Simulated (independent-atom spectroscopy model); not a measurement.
Model calculation of the refractive index n = 1 − δ + i β from Henke atomic scattering factors, independent atoms; the tables cover 30 eV to 30 keV.

The intended calculation: Ba₃Nb₂CdO₉, density 6.215 g/cm³, photon energy 1486.7 eV.

**Question.** This was typed. What does the program do?

```yaml
formula: Ba3Nb2CdO9
density: 6.215   # g/cm3
photon_energy: 45000   # eV
```

**Answer.** It refuses the input: photon energy outside the tables. The typed 45000 eV is above 30 keV. The sound input gives δ = 4.406e-04 and β = 1.361e-04.
